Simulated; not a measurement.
## Ta3AlN4: balancing the decomposition

Method: DFT PBE, scalar-relativistic, plane waves, PAW. All cells share a 420 eV cutoff and Γ-centred k meshes spaced at most about 0.3 Å⁻¹ (about 0.25 or finer for metals, 2π included). No spin polarisation.

Energies over the elements count from the elements' standard structures at the same level (N₂ as a molecule), with no fitted energy shifts.

All energies are static (0 K, no zero-point motion). These runs have no spin–orbit coupling, which can matter for Ta.

A trial structure of Ta3AlN4 (reached from: Ta and Al ordered on rock salt sites; relaxed: space group I4/mmm (No. 139), a = 4.375 Å, c = 8.684 Å) has a formation energy of -0.806 eV/atom. At its composition the lowest mixture among the elements and 11 reference phases computed alike (others may be missing) consists of these:

```json
{"phase": "AlN (P6_3mc)", "source": "COD", "ΔE_f (eV/atom)": "-1.368"}
{"phase": "TaN (P-62m)", "source": "Materials Project", "ΔE_f (eV/atom)": "-1.164"}
```

Task: Write the balanced decomposition and find its energy per atom, per formula unit and per mole of formula units.

Result: Balancing Ta, Al and N gives Ta3AlN4 → AlN + 3 TaN. The left side holds 8 atoms, and the products take 2/8 (AlN) and 6/8 (TaN) of them. The mixture therefore lies at 2/8 × (-1.368) + 6/8 × (-1.164) = -1.215 eV/atom. The reaction energy is -1.215 − (-0.806) = -0.409 eV/atom. Times 8 atoms that is -3.272 eV per Ta3AlN4, and times 96.485 it is -316 kJ per mole of Ta3AlN4. Decomposition is downhill, so the trial structure is unstable against this mixture.
